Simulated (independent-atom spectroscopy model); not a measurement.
**LaAlGe: electron backscattering and penetration**

Material: LaAlGe, density 5.682 g/cm³ (from a cell in the Crystallography Open Database). Simulated by single-scattering Monte Carlo in a thick homogeneous target (6000 tracks per energy, so values carry statistical noise): Dirac partial-wave elastic cross sections of free atoms and continuous slowing down by the Joy-Luo formula, without straggling or secondary electrons. Tracks are followed down to 3 % of the beam energy or 100 eV, whichever is larger.

Input settings:

```yaml
task: "sem"
elements: ["La", "Al", "Ge"]
counts: [1, 1, 1]
density: 5.682   # g/cm^3
beam_energy: [7, 10, 30]   # keV
tilt: 45   # deg
```

Beam tilt 45° from the normal.

| beam (keV) | backscatter coefficient | mean exit energy / beam energy | depth holding 99 % of tracks (nm) | median deposition depth (nm) | radius holding 90 % of exits (nm) |
| --- | --- | --- | --- | --- | --- |
| 7 | 0.45 | 0.74 | 290 | 80 | 180 |
| 10 | 0.47 | 0.75 | 520 | 140 | 300 |
| 30 | 0.48 | 0.77 | 3000 | 860 | 1800 |

Run: 1.2 s of CPU time on 1 thread of Intel(R) Xeon(R) Processor @ 2.60GHz (shared host), peak memory 0.87 GiB.
